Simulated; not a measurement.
TaW in space group Cmcm (No. 63; Ta on 4c, W on 4c) at seven volumes, PBEsol (plane waves, PAW), shape and atoms relaxed at each. One row is withheld.

| V (Å³/atom) | P (GPa) |
|---|---|
| 15.443 | 27.78 |
| 15.952 | 17.08 |
| 16.461 | ? |
| 16.970 | 0.00 |
| 17.479 | -6.77 |
| 17.988 | -12.58 |
| 18.497 | -17.57 |

Q: Fit the shown pressures and predict the withheld one.

A: Third-order Birch–Murnaghan: P = (3/2)B₀(x^(7/2) − x^(5/2))[1 + (3/4)(B′ − 4)(x − 1)] with x = (V₀/V)^(2/3). Least squares on the six rows gives V₀ = 16.970 Å³/atom, B₀ = 243.1 GPa, B′ = 4.07. At V = 16.461, x = 1.0205 and P = 7.88 GPa. The run itself gave 7.89 GPa.

The start of the workflow was typed in or built on a structure type; neither database checked (COD, Materials Project) lists it. Its standing as an ambient phase is unchecked. Symmetry was held in the PBEsol relaxation; whether a distortion lowers the energy is not shown. No spin polarisation was allowed. Its formation energy is positive at this level, so the cell may be metastable or incomplete. Scalar-relativistic: spin–orbit coupling is off unless named, which matters more the heavier the elements.

Potentials: the earlier of the program's two PAW sets. The files were generated under PBE; for other functionals the program regenerates the frozen cores, and for LDA and PBEsol the local potential too.
